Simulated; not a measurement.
Consider the following.

MnO:
```
MnO
1.0
    3.15688     0.00000     0.00000
    0.00000     4.39763     0.00000
    0.00000     0.00000     6.19983
Mn O
4 4
Direct
  0.00000   0.50000   0.63496
  0.50000   0.00000   0.36504
  0.00000   0.50000   0.13496
  0.50000   0.00000   0.86504
  0.50000   0.50000   0.88125
  0.00000   0.00000   0.11875
  0.00000   0.00000   0.61875
  0.50000   0.50000   0.38125
```
The run started spin-polarised and ended antiferromagnetic, with the first two Mn atoms antiparallel to the other two.

This is the r²SCAN-relaxed structure. Tensor components refer to the Cartesian frame of this cell.

Q: All from the unnamed program at the r²SCAN level (PAW), unless another level is named. Give the conduction-band minimum.

A: at Γ.

Q: What about the weight of the valence-edge state by species (Voronoi cells)?

A: Mn 64 %, O 36 %.

Q: Next, the valence-band maximum?

A: at R (k = 0.500, 0.500, 0.500).

Space group Pmmn. The workflow started from a Materials Project entry (that database holds measured and hypothetical structures alike); the Crystallography Open Database copy checked does not list it. It is not the phase usual at ambient conditions (space group No. 225). The cell was relaxed with r²SCAN under the symmetry of its start, as lowered by the spin order; whether a distortion lowers the energy is not shown. Spin order of the final state: antiferromagnetic, chosen from 5 collinear starts compared on coarse meshes (ties went to the first, and starts can fall back to one state), not a proven ground state. Other orbital occupations within this spin state were not tried. No Hubbard U is applied. Point labels and valley counts follow the cell and symmetry of the run, lower than the named group.

Potentials: the later of the program's two PAW sets.
